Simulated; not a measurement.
**Question.** Fe3Si in space group Fm-3m (No. 225; Fe on 8c, Fe on 4b, Si on 4a) is relaxed with PBE (plane waves, PAW). What lattice parameters of the conventional cell result?

**Answer.** a = 5.602 Å.

These are the values of the symmetrised cell.

**Question.** Is it a metal or does it have a gap at this level?

**Answer.** No gap at this level.

The first step of the workflow began from a Materials Project structure, measured or hypothetical; the Crystallography Open Database files this formula in space group No. 225, but the cells were not matched. Whether it is the stable phase at ambient conditions was not checked. The PBE relaxation kept the symmetry of its start; whether a distortion lowers the energy is not shown. Magnetic state: ferromagnetic, chosen from 3 collinear starts compared on coarse meshes (ties went to the first, and starts can fall back to one state), not a proven ground state.

Potentials: the later of the program's two PAW sets.
